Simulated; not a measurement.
# ZrP2 single point

The input, for the program (plane waves, PAW):

```yaml
crystal:
  lattice:
    - [0.0, 3.899713, 3.899713]
    - [3.899713, 0.0, 3.899713]
    - [3.899713, 3.899713, 0.0]
  atoms:
    - { symbol: Zr, position: [0.0, 0.0, 0.0] }
    - { symbol: Zr, position: [0.25, 0.25, 0.25] }
    - { symbol: P, position: [0.625, 0.625, 0.625] }
    - { symbol: P, position: [0.125, 0.625, 0.625] }
    - { symbol: P, position: [0.625, 0.625, 0.125] }
    - { symbol: P, position: [0.625, 0.125, 0.625] }
  symmetry: { tolerance: 0.0003 }
kpoints:
  mp_grid: { grid: [8, 8, 8], shift: [0, 0, 0] }
  band_path:
    path:
      - [0.0, 0.0, 0.0]
      - [0.5, 0.0, 0.5]
      - [0.625, 0.25, 0.625]
      - [0.375, 0.375, 0.75]
      - [0.0, 0.0, 0.0]
      - [0.5, 0.5, 0.5]
      - [0.5, 0.25, 0.75]
      - [0.5, 0.0, 0.5]
    npoints: 8
magnetization:
  spin_polarized: false
scf:
  occupations: { method: fermi_dirac }
  lower_state_search: "off"
  max_iter: 200
hamiltonian:
  pseudopotentials: { kind: paw }
  xc: r2scan
basis:
  ecutwfc: 500
  fft_grid_basis: typed
output:
  forces: true
  stress: true
  eigenvalues: true
  bader: true
  populations: true
  elf: true
  write_potential: true
  volumetric_format: npy
  dos:
    e_range: [-12, 8]
    de: 0.05
    projected: { site_lists: { P: [P], Zr: [Zr] } }
checkpoint:
  read: saved_state
```

The run starts from an earlier solution of this cell. 

Output (shortened):

```
Free energy (F): -11425.4348 eV
Harris-Foulkes:  -11425.4348 eV  (|F-HF|=1.98e-8)
Internal energy: -11425.3046 eV  (E = F + TS)
E sigma→0 (E₀):  -11425.3697 eV
Entropy (-TS):   -0.1301 eV (-21.685 meV/atom)
Fermi energy:    10.9361 eV
--- Stress (GPa, compression-positive) ---
      -15.1419       0.0000       0.0000
        0.0000     -15.1419       0.0000
        0.0000       0.0000     -15.1419
  P = ⅓ Tr σ = -15.1419 GPa (-151.419 kbar)
--- Löwdin populations: 6 sites ---
  site symbol       q [e]
     0     Zr     11.5116
     1     Zr     11.5116
     2      P      5.1139
     3      P      5.1139
     4      P      5.1139
     5      P      5.1139
  spilling = 0.0118 (of n_electrons = 44.0000)
--- Bader charges: 6 sites ---
  site symbol  charge [e]  shift [e]
     0     Zr      1.1819     0.0000
     1     Zr      1.1819     0.0000
     2      P     -0.5910     0.0000
     3      P     -0.5909     0.0000
     4      P     -0.5909     0.0000
     5      P     -0.5909     0.0000
```

Origin: a known structure type with other elements, at an estimated volume, so it need not be a known compound. Caveats: many states at the Fermi level without spin polarisation, so a magnetic state may lie lower; atoms or cell far from equilibrium.

The run behind this (6 atoms in its input) took 51 s (wall time) on one thread (processor not recorded). The program was a development build.
